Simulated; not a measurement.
Polymorphs of MoS2, each relaxed with plane-wave PAW r²SCAN+D4:

A: R-3m
a = b = 3.202 Å, c = 18.281 Å, α = β = 90.00°, γ = 120.00°

```
atom  site  symmetry       x       y       z
----  ----  --------  ------  ------  ------
Mo      3a       -3m  0.0000  0.0000  0.0000
S       6c        3m  0.0000  0.0000  0.2482
```

B: P6_3/mmc
a = 3.174 Å, b = 3.174 Å, c = 12.487 Å, α = 90.00°, β = 90.00°, γ = 120.00°

| atom | site | symmetry | x | y | z |
|---|---|---|---|---|---|
| Mo | 2c | -6m2 | 0.3333 | 0.6667 | 0.2500 |
| S | 4f | 3m. | 0.6667 | 0.3333 | 0.1256 |

Question: Rank these by energy per atom at 0 K (lowest first), as r²SCAN+D4 gives it.

Answer: B (+0 meV/atom), A (+293 meV/atom)

Question: Give each one's gap.

Answer: A no gap; B 1.06 eV.

Not the usual ambient phase: A. All cells were relaxed under the symmetry of their starts (and spin orders); stability against distortions was not tested throughout. Rows with no word on spin ran without spin polarisation. Scalar-relativistic: spin–orbit coupling is off unless named, which matters more the heavier the elements.

Energies hold the estimated change up to a 700 eV cutoff; steps of a few meV lie near the error of the meshes.

Potentials: the later of the program's two PAW sets.
